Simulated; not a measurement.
Consider the following.

LaB$_{6}$:
Space group Pm-3m (No. 221); a = b = c = 4.1297 Å, α = β = γ = 90.00°

| atom | site | symmetry | x | y | z |
|---|---|---|---|---|---|
| La | 1a | m-3m | 0.0000 | 0.0000 | 0.0000 |
| B | 6f | 4m.m | 0.1996 | 0.5000 | 0.5000 |

This is the PBEsol-relaxed structure.

Question: All from DFT-PBEsol with PAW potentials, unless another level is named. Estimate the electronic character.

Answer: metallic (no gap).

Question: What about the formation energy from the elements (no fitted shifts)?

Answer: -0.56 eV/atom.

Question: Next, the density of states at the Fermi level?

Answer: 0.12 states/eV per atom (mean over ±0.08 eV).

Question: What about the gap with spin–orbit coupling?

Answer: none (metallic).

Symmetry was held in the PBEsol relaxation; of distortions, only those at the zone centre were tested. The references are the lowest solids computed at this level, not always the standard phases. Spin–orbit coupling is left out wherever it is not named.

Potentials: the earlier of the program's two PAW sets. The files were generated under PBE; for other functionals the program regenerates the frozen cores, and for LDA and PBEsol the local potential too.
